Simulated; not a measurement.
## CdSe with hydrogen replacing Se: do the settings matter for the field gradients?

Cell: a supercell of CdSe (wurtzite type, P6_3mc) built from an entry of the Crystallography Open Database (COD) (the entry's cell lengths or inner coordinates differ somewhat from later room-temperature determinations), with all atoms left at the host's positions.

Space group P3m1 (No. 156); a = 8.6000, c = 14.0400 Å, γ = 120.00°.

```csv
site,Wyckoff,site symmetry,x,y,z
Cd1,1a,3m.,0.0000,0.0000,0.0000
Cd2,1a,3m.,0.0000,0.0000,0.5000
Cd3,3d,.m.,0.0000,0.5000,0.0000
Cd4,3d,.m.,0.0000,0.5000,0.5000
Cd9,3d,.m.,0.1667,0.8333,0.2500
Cd10,3d,.m.,0.1667,0.8333,0.7500
Cd15,1c,3m.,0.6667,0.3333,0.2500
Cd16,1c,3m.,0.6667,0.3333,0.7500
H,1a,3m.,0.0000,0.0000,0.1925
Se18,1a,3m.,0.0000,0.0000,0.6925
Se19,3d,.m.,0.0000,0.5000,0.1925
Se20,3d,.m.,0.0000,0.5000,0.6925
Se25,3d,.m.,0.1667,0.8333,0.4425
Se26,3d,.m.,0.1667,0.8333,0.9425
Se31,1c,3m.,0.6667,0.3333,0.4425
Se32,1c,3m.,0.6667,0.3333,0.9425
```

One atom of each set is listed.

Reference run. Computed with an electronic-structure code: DFT, PBE, plane waves and PAW, scalar-relativistic, 420 eV cutoff, Γ-centred 3×3×2 k-points, Fermi–Dirac smearing 0.01 eV, cell charge +1.

Task: The input is changed as follows: `basis.ecutrho_ratio`: not typed → 6. What happens to V_zz (10²¹ V/m²) and η?

Result: 

```json
{"site": "Cd1", "V_zz reference": "16.25", "η reference": "0.00", "V_zz changed": "16.25", "η changed": "0.00"}
{"site": "Cd2", "V_zz reference": "2.44", "η reference": "0.00", "V_zz changed": "2.44", "η changed": "0.00"}
{"site": "Cd3", "V_zz reference": "3.80", "η reference": "0.11", "V_zz changed": "3.80", "η changed": "0.11"}
{"site": "Cd9", "V_zz reference": "12.66", "η reference": "0.18", "V_zz changed": "12.66", "η changed": "0.18"}
{"site": "H", "V_zz reference": "-0.005", "η reference": "0.00", "V_zz changed": "-0.008", "η changed": "0.00"}
{"site": "Se18", "V_zz reference": "-0.46", "η reference": "0.00", "V_zz changed": "-0.47", "η changed": "0.00"}
{"site": "Se19", "V_zz reference": "8.70", "η reference": "0.50", "V_zz changed": "8.71", "η changed": "0.50"}
{"site": "Se20", "V_zz reference": "-0.15", "η reference": "0.60", "V_zz changed": "-0.15", "η changed": "0.63"}
{"site": "Se25", "V_zz reference": "4.77", "η reference": "0.00", "V_zz changed": "4.76", "η changed": "0.00"}
{"site": "Se26", "V_zz reference": "4.84", "η reference": "0.37", "V_zz changed": "4.84", "η changed": "0.37"}
{"site": "Se31", "V_zz reference": "-0.66", "η reference": "0.00", "V_zz changed": "-0.66", "η changed": "0.00"}
{"site": "Se32", "V_zz reference": "-1.79", "η reference": "0.00", "V_zz changed": "-1.79", "η changed": "0.00"}
```

No V_zz moves by more than 0.01. The table leaves out 4 of the 16 sites, with |V_zz| up to 4.24; their tensors move by 0.01 at most along any direction. The statements above cover all sites. SCF iterations: 9 and 9.

On the reference run: The defect repeats with the cell of 32 atoms, so it feels its images: sites between two images don't show the values beside a lone defect, and zeros or small values of η there can come from the images' arrangement. Cd and Se carry a gradient in the pure host already, so the values there aren't the defect's effect alone. A uniform background compensates the cell's charge. Without spin–orbit coupling (the program notes it for Cd) the gradients can shift by some per cent, and by up to a factor of two, as the program warns. With a gap of 0.9 eV on this mesh, small gradients can still move by 0.1 × 10²¹ V/m² or more as the k-mesh gets denser. The neighbours have not yet relaxed around the defect (largest force 0.59 eV/Å), so a real crystal will differ.

Of two timed runs behind this (inputs of 32 atoms), the shorter took 52 s of wall time and the longer 53 s, on 4 threads of Intel Xeon at 2.6 GHz (Ice Lake). Launch command: `dft run input.yaml --threads 4 --pin off --max-ram 8192MiB --backend cpu --events-out ev --progress --plain --runs-dir out`. The machines were shared, and the program was a development build.
